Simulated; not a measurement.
## LiCuP4Ru2O14: Coordination and Ru-99 quadrupole coupling

Cell: a Materials Project structure (computed, not necessarily an observed phase).

```
Li Cu P Ru O
1.0
     4.94709    0.00000    0.00000
    -2.00694    6.51987    0.00000
    -0.29639   -0.58566    8.41632
Li Cu P Ru O
1 1 4 2 14
Direct
  0.46241 0.20431 0.82813
  0.98525 0.00431 0.48807
  0.39779 0.75557 0.80783
  0.61177 0.24916 0.19154
  0.02361 0.65797 0.26852
  0.96993 0.34672 0.72800
  0.49554 0.50304 0.49642
  0.99541 0.99915 0.00403
  0.13989 0.83207 0.16282
  0.85627 0.17557 0.83914
  0.49061 0.75541 0.63591
  0.50476 0.24861 0.36038
  0.19322 0.52637 0.83496
  0.79781 0.47941 0.15939
  0.22077 0.90767 0.82374
  0.80087 0.10648 0.18146
  0.25495 0.57086 0.32510
  0.71459 0.41423 0.67679
  0.63068 0.77829 0.93697
  0.37993 0.21549 0.05641
  0.13836 0.28018 0.59238
  0.85222 0.72062 0.40670
```

Atoms are numbered from 1 in the order listed; like atoms form one site, named after its first atom.

Method: Kohn–Sham DFT, PBE, plane waves and PAW, scalar-relativistic, collinear spin, 420 eV cutoff, Γ-centred 7×5×4 k-points, Fermi–Dirac smearing 0.05 eV. Start moments as typed (μB): 1 on each Ru, none on the rest.

Q(Ru-99) = 79.00 mb.

(1) Order the Ru environments from the weakest to the strongest quadrupole coupling.
A. Ru8: 6 O at 2.02–2.11 Å
B. Ru7: 6 O at 2.00–2.18 Å

Results:

(1) B (22.4 MHz, η = 0.45), A (29.6 MHz, η = 0.19).

The program didn't check the stability of this electronic state in full, so a lower one may lie near. The run finds no gap above 0.1 eV (a metal, or nearly one), so the gradients can move by 10 % or more with the k-mesh. Without spin–orbit coupling (the program notes it for Ru) the gradients can shift by some per cent, and by up to a factor of two, as the program warns. Semilocal functionals can leave a metal where correlation in the d or f shell opens a gap in the real compound, and that would change the values at and beside Cu and Ru. With these PAW files V_zz is typically within 2 to 3 % of all-electron values, but misses above 10 % occur on Ru. All moments are parallel here, as the start or the cell imposes; many such compounds order antiparallel, where fields and spin densities carried over to other atoms largely cancel. The magnetic order is the one that the run reached from its start moments, not necessarily the measured one (the real compound may not order at all).

Cost: the run behind this (22 atoms in its input) needed 27 min of wall time on 2 threads of Intel Xeon at 2.5 GHz (Skylake/Cascade Lake), with a peak memory of 3.8 GiB. Launch command: `dft run input.yaml --threads 2 --pin off --max-ram 5120MiB --backend cpu --events-out ev --progress --plain --runs-dir out`. The host was shared with other jobs. The program was a development build.
